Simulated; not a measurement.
Total density of states per atom from PBEsol (plane waves, PAW), in 0.25 eV bins, energy from the Fermi level:

```
E (eV) | states/eV/atom
    -5.05 |  0.00
    -4.80 |  0.02
    -4.55 |  0.06
    -4.30 | ############################## 19.8
    -4.05 | ## 1.30
    -3.80 | ########### 7.15
    -3.55 |  0.15
    -3.30 |  0.17
    -3.05 |  0.19
    -2.80 |  0.23
    -2.55 |  0.30
    -2.30 | # 0.41
    -2.05 | # 0.87
    -1.80 | # 0.86
    -1.55 | # 0.91
    -1.30 | ## 1.14
    -1.05 | ## 1.29
    -0.80 | ## 1.13
    -0.55 | ## 1.15
    -0.30 | #### 2.62
    -0.05 | ######### 5.81
     0.20 | ############### 9.79
     0.45 | ################## 12.0
     0.70 | ##### 3.16
     0.95 | # 0.94
     1.20 | # 0.77
     1.45 | ### 1.77
     1.70 | ### 1.68
     1.95 | ### 1.73
     2.20 | ### 1.84
     2.45 | ### 1.81
     2.70 | ## 1.62
     2.95 | ## 1.11
     3.20 | # 0.86
     3.45 | # 0.57
     3.70 | # 0.62
     3.95 | # 0.69
     4.20 | # 0.65
     4.45 | # 0.66
     4.70 | # 0.68
```

Task: Pick the material that matches.
A. Tb, hcp (Mg type)
B. Os, hcp (Mg type)
C. Cd, hcp (Mg type)
D. NbPO5, P4/nmm (Nb on 2c, P on 2b, O on 8i, O on 2c)

Result: A, Tb, hcp (Mg type). Within 0.5 eV of the Fermi level: Tb 4f 83 %, Tb 5d 15 %. Projections are on Löwdin-orthogonalised atomic valence shells; empty p or d shells of many metals are not among them.

Space group P6_3/mmc (hcp (Mg type)). The cell was relaxed with PBEsol under the symmetry of its start, as lowered by the spin order. The final state is antiferromagnetic, chosen from 3 collinear starts compared on coarse meshes (ties went to the first, and starts can fall back to one state), not a proven ground state. Textbook magnetic order: helical, then ferromagnetic on cooling. Caveat: open 4f shells can settle in a state that is not the lowest. Other orbital occupations within this spin state were not tried. No Hubbard U is applied, and PBEsol alone puts the partly filled minority-spin 4f states at the Fermi level; in real Tb the 4f levels lie well below and above it. Scalar-relativistic: spin–orbit coupling is off unless named, which matters more the heavier the elements.

Potentials: the later of the program's two PAW sets.
